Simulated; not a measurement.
# Acoustic Bragg mirrors: impedance contrast

A short materials screen. An acoustic mirror alternates quarter-wave layers of high and low impedance; the larger the ratio, the fewer layers.

The yardstick is α-quartz SiO2. Each row is paired with the reference. Frequency 2 GHz, 2 pairs, polycrystalline averages.

Levels of theory: density: r²SCAN, relaxed cell; longitudinal speed: r²SCAN, elastic tensor, Hill average.

Model: Z = ρ v_l; layer = v_l/4f; ratio = larger Z over smaller Z; isolation ≈ 20 × 2 × log₁₀(ratio), up to a constant set by the substrate.

```tsv
crystal	density (g/cm³)	v_l (km/s)	impedance (MRayl)	quarter wave (nm)	impedance ratio	isolation (dB)
MgH2 (rutile)	1.45	8.44	12.24	1060	1.309	5
ZnF2 (rutile)	4.96	5.82	28.87	728	1.802	10
SiC (P6₃mc, hP16)	3.22	12.43	40.02	1550	2.498	16
MgF2 (rutile)	3.18	7.48	23.79	935	1.485	7
SnO2 (rutile)	6.90	7.00	48.30	875	3.015	19
α-quartz SiO2, reference	2.64	6.07	16.02	759	1.000	0
```

Runs started from generated or typed cells of the structure named: SnO2. Whether these are the forms stable at ambient conditions was not checked: SiC (P6₃mc, hP16). Spin–orbit coupling is left out unless named.

For ZnF2, step by step:

Z = 4.96 × 5.82 = 28.87 MRayl; quarter wave: 5.82 km/s/(4 × 2 GHz) = 728 nm; impedance ratio: larger of 28.87/16.02 and its inverse = 1.802; isolation: 20 × 2 × log₁₀(1.802) = 10 dB.

In order of impedance ratio, highest first: SnO2 (3.015 ± 0.095), SiC (P6₃mc, hP16) (2.498 ± 0.079), ZnF2 (1.802 ± 0.057), MgF2 (1.485 ± 0.047), MgH2 (1.309 ± 0.041). The ± follows from allowances picked for this note (density 1 %, longitudinal speed 3 %), carried to first order and added in quadrature, each row's own inputs moving alone; ≈ joins neighbours closer than their two ± added in quadrature.

Sputtered films are textured or amorphous and softer than these crystals; shear waves need a mirror of their own. Where several phases of a formula are at hand, those over 0.1 eV/atom above the lowest were not drawn (by r²SCAN where it compared them, else by the largest value; a layered or molecular lowest phase counts only with a dispersion term); other phases could lie lower still. Rows are a sample by related chemistry or structure, familiar materials first, kept where one row at least reaches a ratio of 2.5. Limits of the draw: impedance over 8 MRayl; for moduli and speeds, an anisotropy index under 2.5, no layered crystals; no unfamiliar magnets, and cubic perovskites only if shown or known to be stable. As a rule kept out of such tables: 4f compounds, open-shell compounds run without a Hubbard term, cells found unstable in the tests at hand, cells close to a higher symmetry, and runs set to a pressure or over 12 % in volume from the crystal's fullest run.
